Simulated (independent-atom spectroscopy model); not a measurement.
# Angle-resolved photoemission from 0.65 nm C on Si

Simulated: angle-resolved photoelectron peak ratio of a uniform film on a substrate, with effective attenuation lengths from TPP-2M inelastic mean free paths (nominal band gaps) corrected for elastic scattering by the single-scattering albedo, Dirac-Hartree-Slater cross sections, magic-angle geometry in the dipole approximation. Angles are from the surface normal. Film C (2.14 g/cm³) on Si (2.33 g/cm³), photon energy 9251.7 eV, peaks C 1s (film) and Si 1s (substrate).

Attenuation lengths: 16.0 nm for the film peak in the film, 13.6 nm for the substrate peak in the film and 12.1 nm in the substrate.

The ratio is R = R∞·[1 − exp(−d/(L_f cos θ))]/exp(−d/(L_s cos θ)), with L_f and L_s the first two lengths and R∞ = 0.07932 the ratio of the bulk signals, which holds the third.

| emission angle (°) | film/substrate ratio |
| --- | --- |
| 0 | 0.00331 |
| 10 | 0.00336 |
| 20 | 0.00352 |
| 30 | 0.00383 |
| 40 | 0.00435 |
| 45 | 0.00473 |
| 50 | 0.00522 |
| 55 | 0.00588 |
